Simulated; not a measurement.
Mg2Ge:
```yaml
crystal:
  lattice:
    - [0.00000, 3.21043, 3.21043]
    - [3.21043, 0.00000, 3.21043]
    - [3.21043, 3.21043, 0.00000]
  atoms:
    - { symbol: Mg, position: [0.75000, 0.75000, 0.75000] }
    - { symbol: Mg, position: [0.25000, 0.25000, 0.25000] }
    - { symbol: Ge, position: [0.00000, 0.00000, 0.00000] }
```

Relaxed with PBE (plane waves, PAW). Indices refer to the conventional cell of Fm-3m, a = b = c = 6.4209 Å, α = β = γ = 90.00°.

Simulate the powder diffraction pattern (Fe Kα, λ = 1.93735 Å; lines above 1 %) up to 2θ = 90°.

Simulated powder pattern, Fe Kα, λ = 1.93735 Å (kinematic, ideal powder, no thermal factors, no anomalous dispersion; the 30 strongest lines at most, above 1 %, up to 2θ = 90°):

```tsv
2θ (°)	d (Å)	I/Imax (%)	hkl
30.29	3.707	94	(111)
35.12	3.210	4.6	(200)
50.52	2.270	100	(220)
60.05	1.936	43	(311)
63.01	1.854	1.3	(222)
74.24	1.605	16	(400)
82.23	1.473	18	(331)
84.86	1.436	1.9	(420)
```

The PBE relaxation kept the symmetry of its start.

Potentials: the earlier of the program's two PAW sets.
